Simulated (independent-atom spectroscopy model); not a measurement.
## X-ray fluorescence of RbTe₃Mo₃

Material: RbTe₃Mo₃, density 6.24 g/cm³ (from a DFT-relaxed cell). Calculated with the Sherman equation for a thick sample under monochromatic light: primary fluorescence only, ideal detector. Only a fixed set of main lines is modelled (Kα, Kβ; from Sc Lℓ, Lη, Lα, Lβ1-4,6,15, Lγ1-3; from Gd Mα and Mβ, which are rough), and Siegbahn partners within 80 eV are merged at their weighted mean. Lines under 1 keV or 0.3 % are left out.

Input settings:

```yaml
task: "xrf"
elements: ["Rb", "Te", "Mo"]
counts: [1, 3, 3]
density: 6.24   # g/cm^3
photon_energy: 22.163   # keV
incidence_angle: 90   # deg
take_off_angle: 30   # deg
```

Conditions: 22.163 keV photons, incidence 90°, take-off 30° from the surface.

```
energy (keV)  assignment  relative intensity  depth (μm)
      13.375    Rb Kα1,2                22.1          11
      14.958    Rb Kβ1,3                 4.2          14
      15.185      Rb Kβ2                0.50          14
      17.374      Mo Kα2                51.9          15
      17.479      Mo Kα1               100.0          15
      19.601    Mo Kβ1,3                30.8          18
      19.965      Mo Kβ2                 4.8          19
```

The depth is the 1/e sampling depth of each line in this geometry.

No peak is listed for Te: its lines are not excited, lie outside the range or fall under the cut.
